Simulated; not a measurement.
How far is PAW off for ThS?

```
CELL_PARAMETERS angstrom
0.00000 2.86133 2.86133
2.86133 0.00000 2.86133
2.86133 2.86133 0.00000
ATOMIC_POSITIONS crystal
Th 0.50000 0.50000 0.50000
S 0.00000 0.00000 0.00000
```

Atom numbers follow the list: Th1, S2.

Structure from Materials Project entry mp-503 (possibly hypothetical), not relaxed further.

Spin–orbit coupling is left out, though it moves levels of the heavy atoms by tenths of an eV or more.

All numbers are computed: DFT, LDA, PAW with the program's default frozen-core files, scalar-relativistic; DFT, LDA, all-electron PAW with datasets made for the crystal, scalar-relativistic; DFT, LDA, all-electron LAPW, scalar-relativistic.

For PAW: a Γ-centred 10×10×10 k mesh, Fermi–Dirac smearing of 0.05 eV, cutoff 420 eV, no spin polarisation; the PAW files were made with PBE, and the program remakes their frozen cores for this functional. The crystal-made all-electron datasets (AE datasets) take a cutoff of 300 eV at this cell. LAPW targets a basis error of 0.25 meV/atom. The runs share mesh, smearing and spin set-up. Plane-wave (PAW) pressures include the program's estimate of the Pulay term.

Stress and pressure are positive in compression.

Levels count from the Fermi level.

```json
{"quantity": "pressure (GPa)", "PAW": "?", "AE datasets": "-6.11", "LAPW": "-6.11"}
{"quantity": "highest filled level at Γ (eV)", "PAW": "-0.568", "AE datasets": "-0.569", "LAPW": "-0.570"}
{"quantity": "highest filled level at L (eV)", "PAW": "-5.649", "AE datasets": "-5.649", "LAPW": "-5.650"}
{"quantity": "lowest empty level at L (eV)", "PAW": "0.429", "AE datasets": "0.431", "LAPW": "0.431"}
```

Problem. Fill in "PAW" for the row "pressure (GPa)".

Solution. -6.17.

Cost: 3 timed runs behind this (inputs of 2 atoms) needed 11 to 19 s of wall time each, on one thread (processor not recorded). The program was a development build.
